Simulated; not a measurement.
Si3N4 in space group I-43d (No. 220; N on 16c, Si on 12b) at seven volumes, r²SCAN (plane waves, PAW), atoms relaxed at each in a fixed cubic cell. One row is withheld.

```
V (Å³/atom)  P (GPa)  gap on the k-mesh (eV)
-----------  -------  ----------------------
8.690          30.44                    4.91
8.977          18.96                    4.88
9.263           8.86                    4.85
9.550           0.02                    4.75
9.836          -7.66                    4.62
10.123             ?                       ?
10.409        -20.13                    4.35
```

Question: Fit the shown pressures and predict the withheld one.

Answer: Third-order Birch–Murnaghan: P = (3/2)B₀(x^(7/2) − x^(5/2))[1 + (3/4)(B′ − 4)(x − 1)] with x = (V₀/V)^(2/3). Least squares on the six rows gives V₀ = 9.551 Å³/atom, B₀ = 273.1 GPa, B′ = 3.53. At V = 10.123, x = 0.9620 and P = -14.33 GPa. The run itself gave -14.34 GPa.

Question: Do the same for the gap.

Answer: A parabola in y = ln(V/V₀) gives E_g = 4.75 + (-3.3)y + (-16)y² eV; at y = 0.0582 that is 4.50 eV. The run gave 4.48 eV.

The workflow started from an entry of the Crystallography Open Database (COD), which files this formula under 4 space groups. It is not the phase usual at ambient conditions (space group No. 176). The r²SCAN relaxation kept the symmetry of its start; its stability against distortions is not shown here.

Potentials: the earlier of the program's two PAW sets. The files were generated under PBE; for other functionals the program regenerates the frozen cores, and for LDA and PBEsol the local potential too.
